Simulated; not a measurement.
ZrIr₂ (cubic Laves (MgCu2 type), Fd-3m) at seven volumes, plane-wave PAW LDA, scaled uniformly. One row is withheld.

```tsv
V (Å³/atom)	P (GPa)
14.775	33.15
15.262	20.21
15.750	9.26
16.237	0.00
16.724	-7.82
17.211	-14.43
17.698	?
```

Fit the shown pressures and predict the withheld one.

P = (3/2)B₀(x^(7/2) − x^(5/2))[1 + (3/4)(B′ − 4)(x − 1)] with x = (V₀/V)^(2/3). Least squares on the six rows gives V₀ = 16.238 Å³/atom, B₀ = 283 GPa, B′ = 4.56. At V = 17.698, x = 0.9442 and P = -20.03 GPa. The run itself gave -19.99 GPa.

The workflow started from an entry of the Crystallography Open Database (COD). Whether it is the stable phase at ambient conditions was not checked. Symmetry was held in the LDA relaxation. At this level the phase is dynamically unstable (imaginary phonons). No spin polarisation was allowed. Scalar-relativistic: spin–orbit coupling is off unless named, which matters more the heavier the elements.

Potentials: the later of the program's two PAW sets.
